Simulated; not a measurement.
**²⁷Al nuclear quadrupole resonance in NbAlP₂SO₁₂**

Cell: a computed structure from the Materials Project (it need not be an observed phase), taken as it stands.

Space group Cc (No. 9); a = 14.9290, b = 8.5721, c = 8.8746 Å, β = 124.00°.

```
site  Wyckoff  site symmetry       x       y       z
  Al       4a              1  0.3921  0.2521  0.9328
  Nb       4a              1  0.6083  0.7591  0.0817
  P5       4a              1  0.4852  0.9679  0.2443
  P6       4a              1  0.8631  0.9052  0.2442
   S       4a              1  0.1449  0.8809  0.2469
 O11       4a              1  0.4209  0.0723  0.0802
 O12       4a              1  0.5491  0.3137  0.0855
 O13       4a              1  0.8652  0.8719  0.0784
 O17       4a              1  0.5679  0.9336  0.9179
 O18       4a              1  0.4610  0.6768  0.9163
 O19       4a              1  0.1431  0.1333  0.9119
 O23       4a              1  0.4192  0.1348  0.7839
 O24       4a              1  0.8623  0.9238  0.7819
 O25       4a              1  0.2420  0.1884  0.7735
 O29       4a              1  0.5664  0.8633  0.2253
 O30       4a              1  0.1492  0.0548  0.2255
 O31       4a              1  0.7603  0.8236  0.2197
```

One atom of each set is listed; the run and its k-mesh use a cell of 34 atoms with edges of 8.61, 8.61, 8.87 Å.

The numbers come from a DFT calculation (PBE, plane waves and PAW, scalar-relativistic, 420 eV cutoff, Γ-centred 3×3×3 k-points, Fermi–Dirac smearing 0.02 eV).

²⁷Al: I = 5/2, Q = 146.6 mb (year-2017 value). Static lattice, zero field.

(1) At which frequencies do the ²⁷Al NQR lines lie?

Answers

(1) For I = 5/2 and η = 0 the lines are 3|C_Q|/20 and twice that; η pulls their ratio below 2.

```
site  atoms  V_zz (10²¹ V/m²)  C_Q (MHz)     η  line frequencies (MHz)
  Al      2              2.56       9.08  0.21              1.43, 2.70
```

The largest force is 0.7 eV/Å, so the atoms aren't at the calculated equilibrium and relaxing them would move these values.

Cost: the run behind this (34 atoms in its input) took 2.4 min on one thread of Arm Neoverse V2. Launch command: `dft run input.yaml --threads 1 --pin off --max-ram 2560MiB --backend cpu --events-out ev --progress --plain --runs-dir out`. The host was shared with other jobs. The program was a development build.
